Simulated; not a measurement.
AlB₂ (space group P6/mmm)

```
AlB2
1.0
    3.00770     0.00000     0.00000
   -1.50385     2.60475     0.00000
    0.00000     0.00000     3.28931
Al B
1 2
Direct
  0.00000   0.00000   0.00000
  0.66667   0.33333   0.50000
  0.33333   0.66667   0.50000
```

This relaxed cell (volume V₀) is scaled evenly in all directions, its shape held. Symmetry pins the atoms to their sites.

Computed with PBE (plane waves to 420 eV, PAW, scalar-relativistic). k mesh 18×18×14 (Γ-centred), Fermi-Dirac smearing 0.05 eV. Energies are smeared free energies. Stress and pressure are positive under compression. With the shape held, the modulus is that of even scaling; a crystal free to change shape is softer. AlB2 was relaxed with its symmetry unable to fall. The PAW data are the program's earlier set. ΔE is measured from the relaxed starting cell. The last digit holds for this mesh only.

| V (Å³/atom) | ΔE (meV/atom) |
|---|---|
| 8.074 | 20.3 |
| 8.203 | 11.1 |
| 8.332 | withheld |
| 8.461 | 1.2 |
| 8.590 | 0.0 |
| 8.719 | 1.1 |
| 8.848 | 4.4 |
| 8.976 | 9.6 |
| 9.105 | 16.7 |

Fit a third-order Birch-Murnaghan form (E₀, V₀, B₀, B₀′ free) to the given rows and predict ΔE at V = 8.332.

Least squares on the 8 given rows: ΔE = E₀ + (9V₀B₀/16)·y²·[2 + (B₀′ − 4)y], y = (V₀/V)^(2/3) − 1, with V₀ = 8.590 Å³/atom, B₀ = 190.2 GPa (160.2 GPa = 1 eV/Å³; the term in eV is multiplied by 1000), B₀′ = 3.80, E₀ = 0.00 meV/atom; root-mean-square residual 0.02 meV/atom. At 8.332 the fit gives 4.8 meV/atom; the calculation gives 4.8 meV/atom, the same to the digits shown. For the pressure the fit gives 6.1 GPa against the computed 6.1 GPa.

(A scan under strain: stresses follow from slopes of the energy per volume, elastic moduli from its curvatures.)
